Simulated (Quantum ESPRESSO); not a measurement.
Field gradients of LaCl₃ from a PBE PAW density (pw.x of a modified build of Quantum ESPRESSO, JTH datasets) with the all-electron reconstruction of Petrilli and co-workers. The input of pw.x:

```
&CONTROL
  calculation = 'scf'
  prefix = 'x'
  pseudo_dir = './pseudo'
  outdir = './out'
  tprnfor = .true.
/
&SYSTEM
  ibrav = 0
  nat = 8
  ntyp = 2
  ecutwfc = 60
  ecutrho = 240
  occupations = 'fixed'
  nbnd = 36
/
&ELECTRONS
  conv_thr = 1e-11
/
ATOMIC_SPECIES
La 138.905 La.GGA_PBE-JTH.UPF
Cl 35.450 Cl.GGA_PBE-JTH.UPF
CELL_PARAMETERS angstrom
    7.544009867323     0.000000000000     0.000000000000
   -3.772004933662     6.533304191502     0.000000000000
    0.000000000000     0.000000000000     4.371680000000
ATOMIC_POSITIONS crystal
La     0.666667000000     0.333333000000     0.750000000000
La     0.333333666667     0.666666333333     0.250000000000
Cl     0.610341333333     0.696420666667     0.750000000000
Cl     0.389659333333     0.303578666667     0.250000000000
Cl     0.913920333333     0.610340666667     0.250000000000
Cl     0.086080333333     0.389658666667     0.750000000000
Cl     0.303579333333     0.913919666667     0.750000000000
Cl     0.696421333333     0.086079666667     0.250000000000
K_POINTS automatic
4 4 5 0 0 0
```
The cell comes from the Materials Project (a computed structure). It is LaCl3 in P6₃/m; whether this form has been observed was not checked. Stability against distortions was not tested. The run has no spin polarisation.

Vzz is the sum of three terms, each taken along its main axis: the smooth valence density, the ions (nucleus and frozen core) with the augmentation charges of all other spheres, and the all-electron minus smooth density in the atom's own sphere. The split hangs on the datasets.  Cores are frozen. Against all-electron runs on small test molecules, this scheme's |Vzz| missed by −3 to −9 % on Cl. La had no test against all-electron runs. Spin–orbit coupling is left out, a limit on La.

```tsv
site	smooth valence density	ions and other spheres	own sphere	Vzz (a.u.)
La (atoms 1, 2)	-0.080	0.081	…	…
Cl (atoms 3, 4, 5, 6, 7, 8)	0.121	-0.148	…	…
```

Fill in the missing entries.


- La (atoms 1, 2), own sphere: -0.401
- La (atoms 1, 2), Vzz (a.u.): -0.399
- Cl (atoms 3, 4, 5, 6, 7, 8), own sphere: -0.404
- Cl (atoms 3, 4, 5, 6, 7, 8), Vzz (a.u.): -0.431
